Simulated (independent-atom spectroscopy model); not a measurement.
CaRh₂O₄: microprobe k-ratios

Material: CaRh₂O₄, density 6.761 g/cm³ (from a DFT-relaxed cell). Simulated microprobe data: single-scattering Monte Carlo (8000 tracks, Dirac elastic cross sections, Joy-Luo stopping), k-ratios against notional pure-element standards, absorption on the way out, no fluorescence or Coster-Kronig feeding. H to Be give no line. Absorption of lines under 1 keV comes from tables that are poor there, so their k-ratios are uncertain by tens of per cent; lines near an edge of the matrix are ill-defined too.

Beam 20 keV at normal incidence, take-off angle 40°.

| line | mass share (%) | k-ratio | k / mass fraction | escaping fraction | mean depth (nm) |
| --- | --- | --- | --- | --- | --- |
| Ca Kα | 12.9 | 0.104 | 0.80 | 0.69 | 380 |
| Rh Lα | 66.4 | 0.627 | 0.94 | 0.82 | 400 |
| O Kα | 20.7 | 0.0328 | 0.16 | 0.07 | 440 |

Run: 1.1 s of CPU time on 1 thread of Intel(R) Xeon(R) Processor @ 2.60GHz (shared host), peak memory 0.87 GiB. The time includes the standards where they had not yet been cached.
